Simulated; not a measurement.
**How much do the gradients of Cs2HgSe2 depend on the method?**

Cell: a refined structure from the COD, its atoms then relaxed with PBE in this cell.

Space group Pbam (No. 55); a = 8.1849, b = 10.3302, c = 4.7112 Å.

```csv
site,Wyckoff,site symmetry,x,y,z
Cs,4h,..m,0.3901,0.8330,0.5000
Hg,2a,..2/m,0.5000,0.5000,0.0000
Se,4g,..m,0.2264,0.5956,0.0000
```

One atom of each set is listed.

First run. All values are calculated (DFT, PBE, plane waves and PAW, scalar-relativistic, 420 eV cutoff, Γ-centred 4×3×6 k-points, Fermi–Dirac smearing 0.02 eV), not measured.

```tsv
site	V_zz (10²¹ V/m²)	η
Cs	7.24	0.30
Hg	-63.6	0.02
Se	36.6	0.02
```

Second run. The same atoms and settings, except that the functional is r2SCAN and the cutoff is 500 eV.

(1) What does the second run give?

## Answers

(1) 

```tsv
site	V_zz	η	change of V_zz
Cs	7.79	0.28	+0.55
Hg	-71.1	0.02	-7.53
Se	37.3	0.01	+0.71
```

The largest change of V_zz is on Hg, from -63.6 to -71.1. In per cent, |V_zz| changes by +8 on Cs, +12 on Hg, +2 on Se (all sites that start above 0.5).

Spin–orbit coupling is left out, which by the program's warning shifts gradients at and beside heavy atoms such as Hg by some per cent, and by up to a factor of two.

Time and hardware: of two timed runs behind this (inputs of 10 atoms), the shorter needed 2.6 min of wall time and the longer 3.3 min, on one thread of Arm Neoverse V1. Launch command: `dft run input.yaml --threads 1 --pin off --max-ram 3072MiB --backend cpu --events-out ev --progress --plain --runs-dir out`. The hosts were shared, and the program was a development build.
